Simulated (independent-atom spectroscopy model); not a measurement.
X-ray reflectivity of Ta / Al₂O₃

Simulated: specular X-ray reflectivity by Parratt recursion with Névot-Croce roughness and Henke factors; no beam divergence or background; θ is the grazing angle of incidence, not 2θ. Photon energy 8047.8 eV; layers from the top.

```
layer  density (g/cm³)  thickness (nm)  roughness of its top (nm)
   Ta            14.98            5.74                       0.56
Al₂O₃             3.95       substrate                       0.92
```

(θ (°), log₁₀ R): (0.100, -0.02), (0.150, -0.02), (0.200, -0.04), (0.250, -0.05), (0.300, -0.10), (0.350, -0.17), (0.400, -0.26), (0.450, -0.37), (0.500, -0.50), (0.550, -0.67), (0.600, -0.88), (0.650, -1.12), (0.700, -1.40), (0.750, -1.73), (0.800, -2.11), (0.850, -2.51), (0.900, -2.82), (0.950, -2.87), (1.000, -2.80), (1.050, -2.74), (1.100, -2.74), (1.150, -2.77), (1.200, -2.84), (1.250, -2.95), (1.300, -3.08), (1.350, -3.24), (1.400, -3.41), (1.450, -3.60), (1.500, -3.79), (1.550, -3.95), (1.600, -4.07), (1.650, -4.15), (1.700, -4.21), (1.750, -4.25), (1.800, -4.30), (1.850, -4.37), (1.900, -4.44), (1.950, -4.54), (2.000, -4.64), (2.050, -4.75)

The reflectivity stays below one half from 0.45° on. Away from its ends the grid shows 1 minimum deeper than 0.02 in log₁₀ R, and log₁₀ R is -4.8 at 2.05°.
